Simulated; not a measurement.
Phonons of a relaxed structure of Ru by density-functional perturbation theory (low response-accuracy setting, no LO–TO term) at Γ and zone-boundary points with q components 0 or ½ of the primitive reciprocal vectors. The numbers are results of PBEsol (plane waves to 420 eV, PAW, scalar-relativistic), not measurements. Γ-centred k-mesh 16×16×10, Fermi–Dirac smearing 0.05 eV. The values are rounded to 5 cm⁻¹; in metals and narrow-gap cells they move by 10 % and more with mesh and smearing.

```
CELL_PARAMETERS angstrom
      2.69188     0.00000     0.00000
     -1.34594     2.33123     0.00000
      0.00000     0.00000     4.24566
ATOMIC_POSITIONS crystal
  Ru 0.33333 0.66667 0.25000
  Ru 0.66667 0.33333 0.75000
```

Space group P6₃/mmc (No. 194), hcp (Mg type).

```json
[
 {"q": "Γ", "wavenumbers (cm⁻¹; i marks imaginary)": "0 (×3), 205 (×2), 260"},
 {"q": "M (½, 0, 0)", "wavenumbers (cm⁻¹; i marks imaginary)": "140, 180 (×2), 220 (×2), 225"},
 {"q": "A (0, 0, ½)", "wavenumbers (cm⁻¹; i marks imaginary)": "140 (×4), 220 (×2)"},
 {"q": "L (½, 0, ½)", "wavenumbers (cm⁻¹; i marks imaginary)": "165 (×2), 185 (×2), 255 (×2)"}
]
```

No instability shows at these points (nothing beyond 15i cm⁻¹, the threshold used here). Other wavevectors were not sampled, so this does not prove stability.

No spin polarisation in the result.
